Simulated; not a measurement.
**Question.** Each is relaxed and computed with PBEsol in a plane-wave PAW code. Which is the only metal?
(A) CuI, P6_422 (Cu on 3c, I on 3d)
(B) SrCu2Si2, I4/mmm (Cu on 4d, Si on 4e, Sr on 2a)
(C) CuCl, wurtzite
(D) SrSnS3, Pnma (Pearson symbol oP20)

**Answer.** B, SrCu2Si2, I4/mmm (Cu on 4d, Si on 4e, Sr on 2a). SrCu2Si2: metal; CuI: gap 0.65 eV (indirect); SrSnS3: gap 0.66 eV (indirect); CuCl: gap 0.60 eV (direct). Typed or built starts, not in the databases checked: CuI, P6_422 (Cu on 3c, I on 3d). Not the usual ambient phase: CuI, P6_422 (Cu on 3c, I on 3d); CuCl, wurtzite. Standing as an ambient phase not checked: SrCu2Si2, I4/mmm (Cu on 4d, Si on 4e, Sr on 2a); SrSnS3, Pnma (Pearson symbol oP20). Began spin-polarised and lost the moments: CuI, P6_422 (Cu on 3c, I on 3d). All cells were relaxed under the symmetry of their starts (and spin orders); stability against distortions was not tested throughout. Rows with no word on spin ran without spin polarisation. Spin–orbit coupling is left out wherever it is not named.

Potentials: the later of the program's two PAW sets.
